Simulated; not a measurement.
Here is the system:

Li$_{3}$BrO:
```cif
data_BrLi3O
_chemical_formula_sum 'Li3 Br1 O1'
_space_group_name_H-M_alt 'Pm-3m'
_space_group_IT_number 221
_space_group_name_Hall '-P 4 2 3'
_cell_length_a 3.98695
_cell_length_b 3.98695
_cell_length_c 3.98695
_cell_angle_alpha 90.000
_cell_angle_beta 90.000
_cell_angle_gamma 90.000
loop_
_atom_site_label
_atom_site_type_symbol
_atom_site_symmetry_multiplicity
_atom_site_Wyckoff_symbol
_atom_site_fract_x
_atom_site_fract_y
_atom_site_fract_z
_atom_site_occupancy
Li1 Li 3 d 0.00000 0.00000 0.50000 1
Br1 Br 1 b 0.50000 0.50000 0.50000 1
O1 O 1 a 0.00000 0.00000 0.00000 1
```

This is the PBE-relaxed structure.

### Question
All from PBE in a plane-wave PAW code, unless another level is named. Estimate the formation energy from the elements (no fitted shifts).

### Answer
-1.69 eV/atom.

### Question
Next, the band gap?

### Answer
4.40 eV (smallest direct gap 4.40 eV).

### Question
Next, the electron effective mass?

### Answer
0.43 mₑ (isotropic).

### Question
Next, the valence-band maximum?

### Answer
at M.

### Question
What about the weight of the valence-edge state by species (Voronoi cells)?

### Answer
O 74 %, Br 15 %, Li 11 %.

The first step of the workflow began from a Materials Project structure, measured or hypothetical; the Crystallography Open Database files this formula in space group No. 221, but the cells were not matched. Whether it is the stable phase at ambient conditions was not checked. Symmetry was held in the PBE relaxation; its stability against distortions is not shown here. The references are the lowest solids computed at this level, not always the standard phases (solids in place of the gases). Scalar-relativistic: spin–orbit coupling is off unless named, which matters more the heavier the elements.

Potentials: the later of the program's two PAW sets.
